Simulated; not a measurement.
**Trial structures of Cs₃ScBr₆**

Cs₃ScBr₆ was placed in 6 structures, taken from a database of computed structures, borrowed from other compounds or built from prototypes, and relaxed with PBEsol and then r2SCAN+rVV10 in a plane-wave code, symmetry kept. Energies are static, from a final single point; gaps are the least over its mesh and special points. Computed values for non-magnetic cells; some structures come from databases, others from prototypes and may be hypothetical.

```json
{"start": "Na3AlF6 type (No. 148)", "ends in": "R-3", "volume (Å³/atom)": "40.43", "energy, r2SCAN+rVV10 (meV/atom)": "0", "gap, r2SCAN+rVV10 (eV)": "3.83", "shaken (PBEsol)": "not tested"}
{"start": "Na3GdBr6 type (No. 146)", "ends in": "R-3", "volume (Å³/atom)": "40.46", "energy, r2SCAN+rVV10 (meV/atom)": "0", "gap, r2SCAN+rVV10 (eV)": "3.83", "shaken (PBEsol)": "not tested"}
{"start": "Cs3YF6 type (No. 139)", "ends in": "I4/mmm", "volume (Å³/atom)": "45.26", "energy, r2SCAN+rVV10 (meV/atom)": "93", "gap, r2SCAN+rVV10 (eV)": "3.71", "shaken (PBEsol)": "not tested"}
{"start": "database cell Fm-3m (10 atoms)", "ends in": "Fm-3m", "volume (Å³/atom)": "41.93", "energy, r2SCAN+rVV10 (meV/atom)": "31", "gap, r2SCAN+rVV10 (eV)": "3.82", "shaken (PBEsol)": "not tested"}
{"start": "Na3YCl6 type (No. 148)", "ends in": "R-3", "volume (Å³/atom)": "40.46", "energy, r2SCAN+rVV10 (meV/atom)": "0", "gap, r2SCAN+rVV10 (eV)": "3.83", "shaken (PBEsol)": "not tested"}
{"start": "K3RuF6 type (No. 139)", "ends in": "Fm-3m", "volume (Å³/atom)": "41.93", "energy, r2SCAN+rVV10 (meV/atom)": "31", "gap, r2SCAN+rVV10 (eV)": "3.82", "shaken (PBEsol)": "not tested"}
```
Energies count from the lowest cell; the last column tells what a randomly displaced small cell does when relaxed without symmetry, which tests only the distortions that fit it.

Of the symmetric cells the lowest is the one started from Na3AlF6 type (No. 148), which ends in R-3 (No. 148), 31 meV an atom below the next (K3RuF6 type (No. 139)). Other structures, not tried here, could lie lower.

The start from Na3GdBr6 type (No. 146), Na3YCl6 type (No. 148) relaxes into the same structure as Na3AlF6 type (No. 148). The start from database cell Fm-3m (10 atoms) relaxes into the same structure as K3RuF6 type (No. 139).

The cells in order of energy (the first three):
- Na3AlF6 type (No. 148): R-3, 40.43 Å³ an atom. Cs has 6 Br at 3.44 Å; Cs has 6 Br at 3.62–3.76 Å; Sc has 6 Br at 2.65 Å; Br has 1 Sc at 2.65 Å and 3 Cs at 3.44–3.76 Å.
- K3RuF6 type (No. 139): Fm-3m, 41.93 Å³ an atom. Cs has 12 Br at 4.21 Å; Cs has 6 Br at 3.31 Å; Sc has 6 Br at 2.63 Å; Br has 1 Sc at 2.63 Å and 5 Cs at 3.31–4.21 Å.
- Cs3YF6 type (No. 139): I4/mmm, 45.26 Å³ an atom. Cs is surrounded by 4 Br at 3.54 Å; Cs is surrounded by 2 Br at 3.49 Å; Sc is surrounded by 6 Br at 2.59–2.76 Å; Br is surrounded by 1 Sc at 2.59 Å and 2 Cs at 3.54 Å; Br is surrounded by 1 Sc at 2.76 Å and 1 Cs at 3.49 Å.

The lowest symmetric cell:
```
Cs Sc Br
1.0
     4.33243    2.50133    6.21844
    -4.33243    2.50133    6.21844
     0.00000   -5.00266    6.21844
Cs Sc Br
3 1 6
Cartesian
  0.0000 0.0000 0.0000
  0.0000 0.0000 13.9121
  0.0000 0.0000 4.7432
  0.0000 0.0000 9.3277
  2.1406 0.3744 7.8085
  1.3946 -1.6666 10.8468
  0.7461 2.0411 10.8468
  -0.7461 -2.0411 7.8085
  -1.3946 1.6666 7.8085
  -2.1406 -0.3744 10.8468
```

The runs are scalar-relativistic, without spin-orbit coupling.

Wall time of the runs with 10 atoms in the input: r2SCAN+rVV10 single point (6 runs), 62 to 84 s each; PBEsol relaxation (6 runs), 54 s to 3.7 min each; r2SCAN+rVV10 relaxation (6 runs), 2.6 to 6.3 min each. They ran on 4 threads of Intel Xeon at 2.5 GHz (Skylake/Cascade Lake). Launch command: `dft run input.yaml --threads 4 --pin off --max-ram 4608MiB --backend cpu --events-out ev --progress --plain --runs-dir out`. Each time covers all that its run computed. The hosts were shared, so the times are rough. The program was a development build.
